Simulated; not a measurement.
Starting cell, Sn (beta-Sn type, space group I4_1/amd):

```xyz
2
Lattice="-2.9166 2.9166 1.5790 2.9166 -2.9166 1.5790 2.9166 2.9166 -1.5790" Properties=species:S:1:pos:R:3 pbc="T T T"
Sn     0.0000     2.9166     0.7895
Sn     0.0000     0.0000     0.0000
```

Scan: atom 2 (Sn, nearest neighbour Sn at 3.022 Å; its periodic images, 3.158 Å or more away, move with it) is displaced along Cartesian z, direction (0.000, 0.000, 1.000) in Cartesian axes, by s. The other atoms stay.

Calculation: PBEsol (plane waves to 420 eV, PAW, scalar-relativistic). k mesh 13×13×13 (Γ-centred), Fermi-Dirac smearing 0.05 eV. The energy includes the smearing's −TS. With partly filled bands, energies and forces of such displacements shift with the k mesh and the smearing. Sn was relaxed with its symmetry unable to fall. The PAW data are the program's earlier set. The zero of ΔE is the undisplaced structure. The last digit holds for this mesh only.

```csv
s (Å),ΔE (meV/cell)
-0.910,50.14
-0.728,52.15
-0.546,42.17
-0.364,withheld
-0.182,6.48
0.000,0.00
0.182,6.48
0.364,withheld
0.546,42.17
0.728,52.15
0.910,50.14
```

Task: Fit an even polynomial form (powers 2, 4, 6) to the given rows and predict ΔE at s = -0.364.

Result: Least squares on the 9 given rows: ΔE = (212.8)·s² + (-272.2)·s⁴ + (106.6)·s⁶, in meV/cell with s in Å; root-mean-square residual 0.140 meV/cell. At -0.364 the fit gives 23.66 meV/cell; the calculation gives 23.73 meV/cell, so the interpolation is off by -0.07 (-0.3 %). The quadratic term alone would give 28.20 meV/cell.

(For displaced atoms, the force is minus the slope of the energy, and its curvature is a force constant, which sets phonon frequencies.)
